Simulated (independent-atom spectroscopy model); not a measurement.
X-ray fluorescence of YbMg₂Bi₂

Material: YbMg₂Bi₂, density 7.184 g/cm³ (from a cell in the Crystallography Open Database). Simulated primary fluorescence of a thick homogeneous sample (Sherman equation, xraylib cascade cross sections); no secondary enhancement or detector response. Only a fixed set of main lines is modelled (Kα, Kβ; from Sc Lℓ, Lη, Lα, Lβ1-4,6,15, Lγ1-3; from Gd Mα and Mβ, which are rough), and Siegbahn partners within 80 eV are merged at their weighted mean. Lines under 1 keV or 0.3 % are left out.

Input settings:

```yaml
task: "xrf"
elements: ["Yb", "Mg", "Bi"]
counts: [1, 2, 2]
density: 7.184   # g/cm^3
photon_energy: 22.163   # keV
incidence_angle: 45   # deg
take_off_angle: 45   # deg
```

Conditions: 22.163 keV photons, incidence 45°, take-off 45° from the surface.

```csv
energy (keV),assignment,relative intensity,depth (μm)
2.422,"Bi Mα1,2",2.4,0.68
2.525,Bi Mβ,1.5,0.74
6.545,Yb Lℓ,0.37,2.6
7.411,"Yb Lα1,2",10.9,3.3
8.313,Yb Lβ4,1.9,4.2
8.402,Yb Lβ1,8.6,4.3
8.537,Yb Lβ3,2.6,4.4
8.757,"Yb Lβ2,15",2.6,4.6
9.419,Bi Lℓ,5.3,4.3
9.780,Yb Lγ1,1.7,4.6
10.121,"Yb Lγ2,3",1.1,4.4
10.731,Bi Lα2,11.2,4.7
10.839,Bi Lα1,100.0,4.8
11.712,Bi Lη,2.0,5.5
12.480,Bi Lβ6,1.9,6.2
12.691,Bi Lβ4,8.2,6.3
12.976,"Bi Lβ2,15",29.3,6.6
13.024,Bi Lβ1,87.9,6.6
13.211,Bi Lβ3,9.4,6.7
15.248,Bi Lγ1,16.9,6.1
15.582,Bi Lγ2,2.1,6.4
15.709,Bi Lγ3,2.5,6.4
```

The depth is the 1/e sampling depth of each line in this geometry.

No peak is listed for Mg: its lines are not excited, lie outside the range or fall under the cut.
